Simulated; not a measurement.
Is this SbSe5 stable against decomposition?

All numbers below come from DFT PBE, scalar-relativistic, plane waves, PAW. All cells share a 420 eV cutoff and Γ-centred k meshes spaced about 0.3 Å⁻¹ or finer (0.25 for metals, 2π included). No spin polarisation.

Energies over the elements count from the elements' standard structures at the same level, with no fitted energy shifts.

Temperature and zero-point effects are left out. Weakly bound directions are ill-defined at this level, which has no dispersion term (SbSe5 P-3m1, Sb2Se3 Pnma). These runs have no spin–orbit coupling, which can matter for Sb. In SbSe5 P-3m1 an odd number of electrons in the primitive cell allows no gap without spin; a larger cell or a magnetic state could open one. The reference form of Se is held partly by dispersion forces, which this level lacks.

The competitors are the elements and 2 reference phases of this chemical system (from databases or known types: Sb2Se3, SbSe), relaxed at the same level; other known phases may be missing.

The candidate was reached from: a cell proposed by chemical analogy.

```cif
data_structure
_symmetry_space_group_name_H-M 'P 1'
_symmetry_Int_Tables_number 1
_cell_length_a 3.8262
_cell_length_b 3.8262
_cell_length_c 13.2766
_cell_angle_alpha 90.000
_cell_angle_beta 90.000
_cell_angle_gamma 120.000
_cell_volume 168.33
loop_
_atom_site_label
_atom_site_type_symbol
_atom_site_fract_x
_atom_site_fract_y
_atom_site_fract_z
_atom_site_occupancy
Sb1 Sb 0.00000 0.00000 0.00000 1
Se1 Se 0.33333 0.66667 0.12807 1
Se2 Se 0.66667 0.33333 0.87193 1
Se3 Se 0.33333 0.66667 0.61594 1
Se4 Se 0.00000 0.00000 0.50000 1
Se5 Se 0.66667 0.33333 0.38406 1
```

Task: Into what would it decompose?

Result: Its formation energy is 0.014 eV/atom. The lowest competing mixture at this composition is this:

| phase | space group | source | share of atoms | ΔE_f (eV/atom) |
| --- | --- | --- | --- | --- |
| Se | - | element | 0.5833 | 0.000 |
| Sb2Se3 | Pnma (No. 62) | Materials Project | 0.4167 | -0.263 |

The mixture lies at -0.110 eV/atom, and the candidate lies 124 meV/atom above it. It is metastable at best. Phonons aren't part of this comparison.
